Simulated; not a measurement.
CoPt (L1₀ or tetragonal B2, P4/mmm), DFT-PBEsol with PAW potentials, all energies at zero smearing, with the estimated change up to a 700 eV cutoff added, with one set of potentials and settings (totals compare only within such a set). Cell of 2 atoms (1 Co, 1 Pt): -17478.531 eV.

| element | reference phase | E (eV/atom) |
|---|---|---|
| Co | P6_3/mmc, 2 atoms in the cell, spin-polarised | -5093.0002 |
| Pt | Fm-3m, 1 atoms in the cell | -12385.3838 |

Formation energy per atom, worked out: (-17478.531 − 1×(-5093.0002) − 1×(-12385.3838))/2 = -0.074 eV/atom (-7 kJ per mol of atoms), at 0 K, without zero-point energy or fitted corrections.

The PBEsol relaxation kept the symmetry of its start. Spin order of the final state: ferromagnetic, chosen from 5 collinear starts compared on coarse meshes (ties went to the first, and starts can fall back to one state), not a proven ground state. Textbook magnetic order: ferromagnetic. The references are the lowest solids computed at this level, not always the standard phases. Scalar-relativistic: spin–orbit coupling is off unless named, which matters more the heavier the elements.

Potentials: the earlier of the program's two PAW sets. The files were generated under PBE; for other functionals the program regenerates the frozen cores, and for LDA and PBEsol the local potential too.
